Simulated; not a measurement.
BaTiO$_{3}$:
```
CELL_PARAMETERS angstrom
      0.00000     2.89085    -2.91620
      0.00000     2.89085     2.91620
      3.97187     0.00000     0.00000
ATOMIC_POSITIONS crystal
  Ba 0.98709 0.01291 0.00000
  Ti 0.47086 0.52914 0.50000
  O  0.51143 0.48857 0.00000
  O  0.02231 0.49456 0.50000
  O  0.50544 0.97769 0.50000
```

Relaxed with PBE.

Task: Which orbitals make up the states near the band edges in PBE in a plane-wave PAW code?

Result: Top 1 eV of the valence band: O 2p 94 %. Bottom 1 eV of the conduction band: Ti 3d 82 %, O 2p 14 %. Projections are on Löwdin-orthogonalised atomic valence shells; empty p or d shells of many metals are not among them.

Task: Tabulate the density of states.

Result: States/eV per cell of 5 atoms, in 0.25 eV bins, energy from the valence-band maximum.

```
E (eV)  total  O 2p  Ti 3d  O 2s
------  -----  ----  -----  ----
-7.87    0.00  0.00   0.00  0.00
-7.62    0.00  0.00   0.00  0.00
-7.37    0.00  0.00   0.00  0.00
-7.12    0.00  0.00   0.00  0.00
-6.87    0.00  0.00   0.00  0.00
-6.62    0.00  0.00   0.00  0.00
-6.37    0.00  0.00   0.00  0.00
-6.12    0.00  0.00   0.00  0.00
-5.87    0.00  0.00   0.00  0.00
-5.62    0.00  0.00   0.00  0.00
-5.37    0.00  0.00   0.00  0.00
-5.12    0.00  0.00   0.00  0.00
-4.87    0.00  0.00   0.00  0.00
-4.62    0.00  0.00   0.00  0.00
-4.37    0.00  0.00   0.00  0.00
-4.12    0.58  0.44   0.04  0.00
-3.87    3.31  2.41   0.47  0.02
-3.62    2.96  2.13   0.54  0.01
-3.37    4.62  3.17   1.16  0.03
-3.12    4.35  3.11   0.95  0.04
-2.87    4.18  3.13   0.74  0.03
-2.62    7.55  6.02   1.03  0.04
-2.37    8.91  6.81   1.39  0.02
-2.12    4.22  3.33   0.61  0.01
-1.87    3.20  2.65   0.36  0.02
-1.62    2.97  2.54   0.26  0.02
-1.37    2.07  1.81   0.13  0.02
-1.12    5.43  4.92   0.22  0.03
-0.87    7.24  6.65   0.23  0.03
-0.62    6.10  5.68   0.15  0.02
-0.37    2.98  2.87   0.02  0.00
-0.12    1.35  1.32   0.00  0.00
0.13     0.00  0.00   0.00  0.00
0.38     0.00  0.00   0.00  0.00
0.63     0.00  0.00   0.00  0.00
0.88     0.00  0.00   0.00  0.00
1.13     0.00  0.00   0.00  0.00
1.38     0.00  0.00   0.00  0.00
1.63     0.00  0.00   0.00  0.00
1.88     0.00  0.00   0.00  0.00
2.13     0.00  0.00   0.00  0.00
2.38     0.03  0.00   0.03  0.00
2.63     1.13  0.12   0.97  0.01
2.88     2.36  0.30   1.97  0.02
3.13     2.79  0.41   2.26  0.02
3.38     3.68  0.62   2.89  0.02
3.63     6.43  1.23   4.92  0.03
3.88     5.31  1.06   3.94  0.02
4.13     2.10  0.45   1.51  0.00
4.38     0.24  0.05   0.17  0.01
4.63     1.19  0.13   0.90  0.11
4.88     2.20  0.29   1.61  0.20
5.13     1.64  0.24   1.12  0.13
5.38     1.43  0.23   0.88  0.10
5.63     1.57  0.27   0.85  0.09
5.88     1.78  0.31   0.88  0.09
6.13     2.14  0.39   0.97  0.08
6.38     2.25  0.40   0.87  0.06
6.63     2.41  0.43   0.81  0.05
6.88     2.78  0.48   0.79  0.03
7.13     2.43  0.32   0.46  0.03
```

Space group Amm2. This is a known low-temperature phase of the composition, computed here at zero pressure and temperature. The PBE relaxation kept the symmetry of its start; whether a distortion lowers the energy is not shown. The run is not spin-polarised. Scalar-relativistic: spin–orbit coupling is off unless named, which matters more the heavier the elements.

Potentials: the later of the program's two PAW sets.
